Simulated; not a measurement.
SiMo2N:
```
CELL_PARAMETERS angstrom
      2.95775     0.00000     0.00000
     -1.47887     2.56149     0.00000
      0.00000     0.00000    12.87832
ATOMIC_POSITIONS crystal
  Si 0.33333 0.66667 0.75000
  Si 0.66667 0.33333 0.25000
  Mo 0.33333 0.66667 0.09848
  Mo 0.66667 0.33333 0.59848
  Mo 0.66667 0.33333 0.90152
  Mo 0.33333 0.66667 0.40152
  N  0.00000 0.00000 0.00000
  N  0.00000 0.00000 0.50000
```

Relaxed with PBEsol. Special points in fractions of this cell's reciprocal vectors: Γ (0.000, 0.000, 0.000); M (0.500, 0.000, 0.000); K (0.333, 0.333, 0.000); A (0.000, 0.000, 0.500); L (0.500, 0.000, 0.500); H (0.333, 0.333, 0.500).

Task: List the band energies nearest the Fermi level at these points for DFT-PBEsol with PAW potentials.

Result: In eV from the Fermi level; about four levels below and three above (degenerate sets whole), none deeper than 8.9 eV; points with the same levels are listed once.

```tsv
k	below	above
Γ	-0.57 -0.57 -0.26 -0.26 -0.10	0.06 0.06 0.20
M	-3.16 -1.13 -0.85 -0.80	0.01 0.21 0.70
K	-2.73 -2.06 -0.61 -0.61	0.40 0.40 0.76 0.76
A	-0.43 -0.43 -0.43 -0.43	0.05 0.05 0.16 0.16 0.16 0.16
L	-1.00 -1.00 -0.47 -0.47	0.45 0.45 1.39 1.39
H	-2.42 -2.42 -0.64 -0.64	0.52 0.52 0.62 0.62
```

Space group P6_3/mmc. The start of the workflow was typed in or built on a structure type; neither database checked (COD, Materials Project) lists it. Its standing as an ambient phase is unchecked. The cell was relaxed with PBEsol under the symmetry of its start. At this level the computed shear constant C66 is slightly negative (-4.5 GPa), which hints at a mechanical instability; so small a value in a metal can hang on the k-mesh and smearing. The workflow began spin-polarised and lost its moments. Spin–orbit coupling is left out wherever it is not named.

Potentials: the later of the program's two PAW sets.
